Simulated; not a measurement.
Ce:
```cif
data_Ce
_chemical_formula_sum 'Ce1'
_space_group_name_H-M_alt 'P 1'
_space_group_IT_number 1
_cell_length_a 3.23592
_cell_length_b 3.23592
_cell_length_c 3.23592
_cell_angle_alpha 60.000
_cell_angle_beta 60.000
_cell_angle_gamma 60.000
loop_
_space_group_symop_operation_xyz
  'x, y, z'
loop_
_atom_site_label
_atom_site_type_symbol
_atom_site_fract_x
_atom_site_fract_y
_atom_site_fract_z
_atom_site_occupancy
Ce1 Ce 0.00000 0.00000 0.00000 1
```

Relaxed with PBEsol.

Question: Which orbitals make up the states near the Fermi level in DFT-PBEsol with PAW potentials?

Answer: Within 0.5 eV of the Fermi level: Ce 4f 81 %, Ce 5d 15 %. Projections are on Löwdin-orthogonalised atomic valence shells; empty p or d shells of many metals are not among them.

Question: Tabulate the density of states.

Answer: States/eV per cell of 1 atom, in 0.25 eV bins, energy from the Fermi level.

| E (eV) | total | Ce 4f | Ce 5d | Ce 6s |
|---|---|---|---|---|
| -3.45 | 0.00 | 0.00 | 0.00 | 0.00 |
| -3.20 | 0.07 | 0.00 | 0.07 | 0.00 |
| -2.95 | 0.17 | 0.00 | 0.16 | 0.00 |
| -2.70 | 0.28 | 0.01 | 0.26 | 0.01 |
| -2.45 | 0.51 | 0.02 | 0.44 | 0.02 |
| -2.20 | 0.77 | 0.05 | 0.64 | 0.04 |
| -1.95 | 1.15 | 0.10 | 0.91 | 0.07 |
| -1.70 | 1.71 | 0.21 | 1.27 | 0.11 |
| -1.45 | 2.33 | 0.38 | 1.63 | 0.16 |
| -1.20 | 1.75 | 0.40 | 1.12 | 0.12 |
| -0.95 | 1.13 | 0.33 | 0.67 | 0.06 |
| -0.70 | 1.84 | 0.76 | 0.92 | 0.07 |
| -0.45 | 2.30 | 1.17 | 0.95 | 0.08 |
| -0.20 | 1.50 | 0.88 | 0.50 | 0.05 |
| 0.05 | 2.56 | 1.82 | 0.52 | 0.13 |
| 0.30 | 4.86 | 4.27 | 0.43 | 0.09 |
| 0.55 | 12.30 | 11.64 | 0.56 | 0.03 |
| 0.80 | 14.22 | 13.00 | 0.99 | 0.11 |
| 1.05 | 13.03 | 12.34 | 0.56 | 0.07 |

Space group Fm-3m (fcc (Cu type)). The cell was relaxed with PBEsol under the symmetry of its start. The workflow began spin-polarised and lost its moments. The volume lies over 15 % below that of the usual cell of this phase: another minimum, or an error of the functional. The 4f shell is in the valence. No Hubbard U is applied. Spin–orbit coupling is left out wherever it is not named.

Potentials: the later of the program's two PAW sets.
